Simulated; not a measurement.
BaTiO₃:
```cif
data_Ba2O6Ti2
_chemical_formula_sum 'Ba2 Ti2 O6'
_space_group_name_H-M_alt 'Amm2'
_space_group_IT_number 38
_space_group_name_Hall 'A 2 -2'
_cell_length_a 3.92410
_cell_length_b 5.58822
_cell_length_c 5.59828
_cell_angle_alpha 90.000
_cell_angle_beta 90.000
_cell_angle_gamma 90.000
loop_
_atom_site_label
_atom_site_type_symbol
_atom_site_symmetry_multiplicity
_atom_site_Wyckoff_symbol
_atom_site_fract_x
_atom_site_fract_y
_atom_site_fract_z
_atom_site_occupancy
Ba1 Ba 2 a 0.00000 0.00000 0.99831 1
Ti1 Ti 2 b 0.50000 0.50000 0.98830 1
O1 O 4 e 0.50000 0.24722 0.26172 1
O2 O 2 a 0.00000 0.00000 0.51006 1
```
(The calculation used a cell of 5 atoms; values per cell refer to that cell.)

Relaxed with LDA.

**Question.** Decompose the optical modes at the zone centre into irreducible representations, and say which are infrared and Raman allowed.

**Answer.** Point group mm2: Γ_opt = 4A1 + A2 + 3B1 + 4B2. Infrared: A1, B1, B2. Raman: A1, A2, B1, B2.

**Question.** Assign frequencies (DFPT, LDA in a plane-wave PAW code; without the LO–TO term).

**Answer.** B1 69i, B2 169, A1 176, B1 179, B2 197, A1 236, B2 283, A2 289, A1 296, B1 481, B2 485, A1 510 cm⁻¹.

Subscripts of B labels follow the axes of the standard setting.

This is a known low-temperature phase of the composition, computed here at zero pressure and temperature. The cell was relaxed with LDA under the symmetry of its start. At this level the phase is dynamically unstable (imaginary phonons). The run is not spin-polarised. Scalar-relativistic: spin–orbit coupling is off unless named, which matters more the heavier the elements.

Potentials: the earlier of the program's two PAW sets. The files were generated under PBE; for other functionals the program regenerates the frozen cores, and for LDA and PBEsol the local potential too.
